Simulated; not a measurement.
Input:

Input:
```yaml
crystal:
  lattice:
    - [0.0, 2.2629187042, 2.2629187042]
    - [2.2629187042, 0.0, 2.2629187042]
    - [2.2629187042, 2.2629187042, 0.0]
  atoms:
    - { symbol: Hf, position: [0.0, 0.0, 0.0] }
    - { symbol: N, position: [0.5, 0.5, 0.5] }
kpoints:
  mp_grid: { grid: [16, 16, 16] }
hamiltonian:
  xc: r2scan
  pseudopotentials: { paw: { folder: ./paw }, kind: paw }
scf:
  occupations: { method: gaussian, width: 0.05 }
relax:
  f_tol: 0.01
  max_steps: 60
  cell: { stress_tol: 0.03 }
output: { eigenvalues: true }
```

Output (shortened):

```
Pseudopotential: Hf, paw, valence charge 26
Pseudopotential: N, paw, valence charge 5
Functional definition: r2SCAN
Crystal: 2 atoms, lattice volume = 23.176 Å³
Basis set: ecut = 500 eV, 609 PW (Γ), exchange–correlation on 96×96×96 points (64 copies of the dense FFT grid, shifted against one another)
Bands: 20, of which v1, the nominal top of the filled ones, is band 16 counted from 1 (15 counted from 0)
Symmetry: 48 space group operations
Space group: Fm-3m (ITA 225), of the structure as read, at distance tolerance 2.9e-5 Å
k-points: 145 of 4096
iter 1 solved again at ethr=1.34e-3 eV; its pass at ethr=3.10e-3 eV (dr2=4.16e-1 eV) is discarded
SCF iter   1: F=—  HF=-16122.169921 eV  |F-HF|=—  |Δ(HF+E_count)|=         —  Δρ=5.27e-2  dr2=4.16e-1  dr2_τ=1.74e-1  ethr=1.34e-3  ⟨swp⟩=1.0  Hψ=15926  notcnv=0
preconditioner: auto → Kerker (q_TF=auto, 2.864 Å⁻¹)
SCF iter   2: F=—  HF=-16122.310000 eV  |F-HF|=—  |Δ(HF+E_count)|=   1.40e-1  Δρ=3.34e-2  dr2=1.50e-1  dr2_τ=1.40e-2  ethr=1.34e-3  ⟨swp⟩=2.0  Hψ=5213  notcnv=0
SCF iter   3: F=—  HF=-16122.362257 eV  |F-HF|=—  |Δ(HF+E_count)|=   5.23e-2  Δρ=1.32e-2  dr2=2.22e-2  dr2_τ=2.40e-3  ethr=4.85e-4  ⟨swp⟩=2.0  Hψ=5573  notcnv=0  defer=59
SCF iter   4: F=—  HF=-16122.356776 eV  |F-HF|=—  |Δ(HF+E_count)|=   5.48e-3  Δρ=4.61e-3  dr2=2.99e-3  dr2_τ=4.26e-4  ethr=7.16e-5  ⟨swp⟩=2.0  Hψ=5960  notcnv=0  defer=61
SCF iter   5: F=—  HF=-16122.358961 eV  |F-HF|=—  |Δ(HF+E_count)|=   2.19e-3  Δρ=1.45e-3  dr2=3.51e-4  dr2_τ=1.81e-5  ethr=9.64e-6  ⟨swp⟩=2.0  Hψ=5062  notcnv=0  defer=61
SCF iter   6: F=—  HF=-16122.359589 eV  |F-HF|=—  |Δ(HF+E_count)|=   6.28e-4  Δρ=5.31e-4  dr2=5.07e-5  dr2_τ=2.20e-6  ethr=1.13e-6  ⟨swp⟩=2.0  Hψ=5122  notcnv=0  defer=61
SCF iter   7: F=—  HF=-16122.359626 eV  |F-HF|=—  |Δ(HF+E_count)|=   3.76e-5  Δρ=1.40e-4  dr2=4.12e-6  dr2_τ=4.96e-7  ethr=1.64e-7  ⟨swp⟩=2.0  Hψ=4692  notcnv=0  defer=61
SCF iter   8: F=—  HF=-16122.359632 eV  |F-HF|=—  |Δ(HF+E_count)|=   5.25e-6  Δρ=4.13e-5  dr2=3.91e-7  dr2_τ=1.46e-8  ethr=1.33e-8  ⟨swp⟩=2.0  Hψ=5061  notcnv=0  defer=61
SCF iter   9: F=-16122.359632 eV  HF=-16122.359632 eV  |F-HF|=7.44e-9  |Δ(HF+E_count)|=   3.86e-7  Δρ=1.05e-5  dr2=1.22e-8  dr2_τ=7.02e-9  ethr=3.23e-10  ⟨swp⟩=7.3  Hψ=14648  notcnv=0
SCF 1 converged in 9 iterations: F = -16122.359632 eV  dr2 = 1.22e-8
relax step   1: F+E_penalty+E_count = -16122.35963194 eV  Δ(F+E_penalty+E_count) = +0.000e0 eV  max|allowed force component| = 0.0 eV/Å  Δτ_max = 0.0000 Å  P = -0.011 GPa  Ω = 23.176 Å³  (9 SCF iters, dr2 threshold 1.00e-7 eV, accepted)
Crystal: 2 atoms, lattice volume = 23.176 Å³
iter 1 solved again at ethr=1.17e-8 eV; its pass at ethr=3.10e-3 eV (dr2=3.63e-6 eV) is discarded
SCF iter   1: F=—  HF=-16122.359632 eV  |F-HF|=—  |Δ(HF+E_count)|=         —  Δρ=1.05e-5  dr2=1.22e-8  dr2_τ=6.95e-9  ethr=1.17e-8  ⟨swp⟩=3.7  Hψ=21903  notcnv=0
preconditioner: auto → Kerker (q_TF=auto, 2.864 Å⁻¹)
SCF iter   2: F=—  HF=-16122.359632 eV  |F-HF|=—  |Δ(HF+E_count)|=   3.97e-7  Δρ=1.09e-5  dr2=1.12e-8  dr2_τ=1.44e-9  ethr=3.92e-11  ⟨swp⟩=2.3  Hψ=5206  notcnv=0
SCF iter   3: F=—  HF=-16122.359632 eV  |F-HF|=—  |Δ(HF+E_count)|=   4.60e-9  Δρ=5.10e-6  dr2=2.62e-9  dr2_τ=1.72e-10  ethr=3.60e-11  ⟨swp⟩=2.0  Hψ=4204  notcnv=0
SCF iter   4: F=—  HF=-16122.359632 eV  |F-HF|=—  |Δ(HF+E_count)|=   1.96e-9  Δρ=9.38e-7  dr2=1.13e-10  dr2_τ=1.70e-11  ethr=8.47e-12  ⟨swp⟩=2.0  Hψ=5064  notcnv=0
SCF iter   5: F=—  HF=-16122.359632 eV  |F-HF|=—  |Δ(HF+E_count)|=  3.44e-10  Δρ=5.50e-7  dr2=5.88e-11  dr2_τ=6.79e-12  ethr=1.00e-12  ⟨swp⟩=2.0  Hψ=5116  notcnv=0
SCF iter   6: F=—  HF=-16122.359632 eV  |F-HF|=—  |Δ(HF+E_count)|=  7.64e-11  Δρ=2.39e-7  dr2=1.16e-11  dr2_τ=1.01e-12  ethr=1.00e-12  ⟨swp⟩=2.0  Hψ=3375  notcnv=0
SCF iter   7: F=-16122.359632 eV  HF=-16122.359632 eV  |F-HF|=1.82e-12  |Δ(HF+E_count)|=  2.18e-11  Δρ=4.59e-8  dr2=2.81e-13  dr2_τ=1.92e-14  ethr=1.00e-12  ⟨swp⟩=5.6  Hψ=12771  notcnv=0
SCF 2 converged in 7 iterations: F = -16122.359632 eV  dr2 = 2.81e-13
relax step   2: F+E_penalty+E_count = -16122.35963196 eV  Δ(F+E_penalty+E_count) = -1.836e-8 eV  max|allowed force component| = 0.0 eV/Å  Δτ_max = 0.0000 Å  P = -0.010 GPa  Ω = 23.176 Å³  stress off target by 1.02e-2 GPa  SCF on the basis re-selected at this …
basis re-selected at this cell: Δ(F+E_penalty+E_count) = -1.836e-8 eV, ΔP = +0.000 GPa vs the last step
the relaxation is at rest under the 48 symmetry operations that the run kept from its start: a minimum is not shown …
SCF converged after 7 iterations
Free energy (F): -16122.359632 eV
Harris-Foulkes:  -16122.359632 eV  (|F-HF|=1.82e-12)
Internal energy: -16122.358579 eV  (E = F + TS)
E sigma→0 (E₀):  -16122.359106 eV
Entropy (-TS):   -0.001053 eV (-0.526 meV/atom)
Fermi energy:    22.217584 eV
--- Per-component energies (eV) ---
  E_band       = 106.390087
  E_kinetic    = 539.782499
  E_local      = -5962.735305  (includes V_loc(G=0)·N_el)
  E_nonlocal   = 92.499437
  E_hartree    = 2935.557919
  E_xc         = -312.224560
  E_vxc        = -365.661260  (∫ρ·V_xc dr)
  E_paw        = -7851.902615  (= ΣΔE_a)
  E_vpaw       = -87.300650  (= ΣTr[D̂ρ^β])
  E_aug_tail   = 0.000091  (compensation charges beyond the density's cutoff)
  E_vtau       = 18.689462  (kinetic-family band-sum trace: ∫τ·v_τ [+ j·A + Jᵃ·Aᵃ] dr)
  E_ewald      = -5563.628034
  E_core_change = 0.291989  (= ΣΔE_core)
  E_smearing   = -0.001053  (= −TS)
  E_closure    = 0.000000  (closes the sum)
  Σ components = -16122.359632   (vs F -16122.359632, Δ=0.00e0)
  [band-id]    e_kinetic+e_local+e_nonlocal+2·e_hartree+e_vxc+e_vpaw+e_augmentation_tail+e_vtau = 106.390111   (vs E_band 106.390087, Δ=2.44e-5)
--- Forces (eV/Å), atoms counted from 1 ---
  atom   1  Hf     0.00000000     0.00000000     0.00000000
  atom   2  N      0.00000000     0.00000000     0.00000000
  max |Σ_I F_I| component: 0.0 eV/Å
--- Stress (GPa, compression-positive) ---
       -0.010239       0.000000       0.000000
        0.000000      -0.010239       0.000000
        0.000000       0.000000      -0.010239
  P = ⅓ Tr σ = -0.0102 GPa (-0.102 kbar)
--- Band table (eV; the first three rows and the last of 145) ---
  k-point 0: bands = ["-42.5765", "-10.2854", "-10.2854", "-10.2854", "3.5358", "9.0421", "9.0421", "9.0421", "9.0786", "9.1794", "9.1794", "9.1794", "18.9006", "18.9006", "18.9006", "21.8641", "21.8641", "21.8641", "24.1928", "24.2289"]
  k-point 1: bands = ["-42.5741", "-10.3256", "-10.2885", "-10.2885", "3.6235", "9.0432", "9.0456", "9.0456", "9.0806", "9.1767", "9.1767", "9.1796", "18.4995", "18.6628", "18.6628", "21.9783", "22.0010", "22.0010", "24.4871", "24.5361"]
  k-point 2: bands = ["-42.5674", "-10.4381", "-10.2975", "-10.2975", "3.8747", "9.0474", "9.0557", "9.0557", "9.0864", "9.1689", "9.1689", "9.1799", "17.5842", "18.1035", "18.1035", "22.1861", "22.3632", "22.3632", "25.2429", "25.3405"]
  k-point 144: bands = ["-42.4944", "-10.8297", "-10.8297", "-10.6291", "5.1452", "9.0968", "9.1097", "9.1097", "9.1342", "9.1342", "9.1558", "9.1949", "15.6719", "16.3065", "16.3065", "23.3597", "23.3597", "27.7340", "27.7987", "28.5834"]
--- Relaxed structure (1 steps of the walk, 1 accepted, 1 SCFs on fresh bases) ---
  F+E_penalty+E_count = -16122.35963196 eV   max|allowed force component| = 0.0 eV/Å   (the final SCF, on the basis selected at the relaxed cell)
  cell:  # Å, volume = 23.1759 Å³
    - [0.0, 2.2629187042, 2.2629187042]
    - [2.2629187042, 0.0, 2.2629187042]
    - [2.2629187042, 2.2629187042, 0.0]
  atoms:
    - { symbol: Hf, position: [0.0, 0.0, 0.0] }
    - { symbol: N, position: [0.5, 0.5, 0.5] }
```

Cost: very roughly 16 core-seconds on shared cores.

The r²SCAN relaxation kept the symmetry of its start. The run is not spin-polarised. Scalar-relativistic: spin–orbit coupling is off unless named, which matters more the heavier the elements.

Potentials: the earlier of the program's two PAW sets. The files were generated under PBE; for other functionals the program regenerates the frozen cores, and for LDA and PBEsol the local potential too.

The program is a plane-wave DFT code.
